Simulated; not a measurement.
Wurtzite KF (no longer in that coordination), relaxed with r2SCAN, was run in a plane-wave code under altered settings. All numbers are computed, without spin polarisation but where a row says otherwise.

```xyz
4
Lattice="4.4850 0.0000 0.0000 -2.2425 3.8841 0.0000 0.0000 0.0000 5.2713" Properties=species:S:1:pos:R:3 pbc="T T T"
K     0.0000    2.5894   -0.3295
K     2.2425    1.2947    2.3062
F     0.0000    2.5894    2.3062
F     2.2425    1.2947    4.9418
```

The base run's other keys:
```yaml
kpoints:
  mp_grid: { grid: [6, 6, 2] }
hamiltonian:
  xc: hse06
scf:
  occupations: { method: fixed }
  n_extra_bands: 5
```

It takes 13 iterations with 1835 plane waves at 420 eV and 14 k points, and leaves a mean stress of +0.66 GPa. The gap over this mesh is 7.273 eV. It ran on 4 threads of Arm Neoverse V1, with other jobs on the host.

Outcomes, with energy and stress as changes against the base:
```
                                 setting    outcome  ΔF (meV/atom)  Δ mean stress (GPa)  gap on the mesh (eV)  iterations  wall time
PBE hybrid, exx coeff 0.2, omega 0.1 1/Å  converged              –                 +0.1                 7.188          14       13 s
  PBE hybrid, exx coeff -0.2, unscreened    refused              –                    –                     –           –     0.02 s
         kpoints.mp_grid.grid: [5, 5, 5]  converged           -1.6                  0.0                 7.273          13       19 s
                          accuracy: high  converged            0.0                  0.0                 7.273          13       13 s
```
A dash marks a value that wasn't obtained or can't be compared. Stress is positive in compression. The base took 13 s. The base's mesh is coarse for a hybrid, so its own values aren't converged.

- PBE hybrid, exx coeff 0.2, omega 0.1 1/Å. That is 20 % exact exchange, screened with ω = 0.1 1/Å, against HSE06's 25 % screened at 0.208 1/Å. The mean stress moves by +0.1 GPa and the gap on the mesh by -0.085 eV (to 7.188). Totals of different functionals aren't comparable. The program warns that on this mesh the truncation of the exchange isn't bounded, so part of the change can be an error of the mesh.
- PBE hybrid, exx coeff -0.2, unscreened. It is rejected at once. Error: invalid value for `hamiltonian.xc.exx.coeff`: must be finite and in (0, 1]; got -0.2
- kpoints.mp_grid.grid: [5, 5, 5]. The free energy moves by -1.6 meV an atom, the mean stress by 0.0 GPa and the gap on the mesh by 0.000 eV (to 7.273). 

Within 1 meV an atom, 0.1 GPa and 0.005 eV of the base stay: accuracy: high.

The stress of a hybrid is loosely converged in these runs.

